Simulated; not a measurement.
HfC (zinc blende, space group No. 216) at seven volumes, the unnamed program at the r²SCAN level (PAW), scaled uniformly. One row is withheld.

| V (Å³/atom) | P (GPa) | gap on the k-mesh (eV) |
|---|---|---|
| 14.447 | 18.28 | 0.50 |
| 14.924 | 11.34 | 0.52 |
| 15.400 | 5.29 | 0.55 |
| 15.876 | 0.01 | 0.59 |
| 16.353 | -4.58 | 0.64 |
| 16.829 | ? | ? |
| 17.305 | -12.06 | 0.72 |

Fit the shown pressures and predict the withheld one.

P = (3/2)B₀(x^(7/2) − x^(5/2))[1 + (3/4)(B′ − 4)(x − 1)] with x = (V₀/V)^(2/3). Least squares on the six rows gives V₀ = 15.878 Å³/atom, B₀ = 164 GPa, B′ = 3.58. At V = 16.829, x = 0.9620 and P = -8.59 GPa. The run itself gave -8.58 GPa.

Do the same for the gap.

A parabola in y = ln(V/V₀) gives E_g = 0.59 + (1.3)y + (3)y² eV; at y = 0.0582 that is 0.68 eV. The run gave 0.68 eV.

Space group F-43m (zinc blende). The start of the workflow was typed in or built on a structure type; neither database checked (COD, Materials Project) lists it. It is not the phase usual at ambient conditions (space group No. 225). The r²SCAN relaxation kept the symmetry of its start; its stability against distortions is not shown here. The run is not spin-polarised. Spin–orbit coupling is left out wherever it is not named.

Potentials: the earlier of the program's two PAW sets. The files were generated under PBE; for other functionals the program regenerates the frozen cores, and for LDA and PBEsol the local potential too.
